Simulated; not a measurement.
MgSe:
```
MgSe
1.0
    0.00000     2.75420     2.75420
    2.75420     0.00000     2.75420
    2.75420     2.75420     0.00000
Se Mg
1 1
Cartesian
  0.00000   0.00000   0.00000
  2.75420   2.75420   2.75420
```

Cartesian axes are those of the cell as given.

Q: Give the high-frequency dielectric tensor and the Born effective charge tensors of the independent atoms from DFPT, plane-wave PAW PBE.

A: 
ε∞:
```
6.62  0.00  0.00
0.00  6.62  0.00
0.00  0.00  6.62
```
Z* of atom 1 (Se), rows: field, columns: displacement, in e:
```
-2.48   0.00   0.00
 0.00  -2.48   0.00
 0.00   0.00  -2.48
```
Z* of atom 2 (Mg), rows: field, columns: displacement, in e:
```
2.48  0.00  0.00
0.00  2.48  0.00
0.00  0.00  2.48
```

Static charges for comparison (Bader): Se1 -1.64, Mg2 +1.64 e. Born charges measure polarisation by displacement and can exceed these by far.

Space group Fm-3m (rock salt). The PBE relaxation kept the symmetry of its start; phonons on a q-mesh show no instability. Scalar-relativistic: spin–orbit coupling is off unless named, which matters more the heavier the elements.

Potentials: the later of the program's two PAW sets.
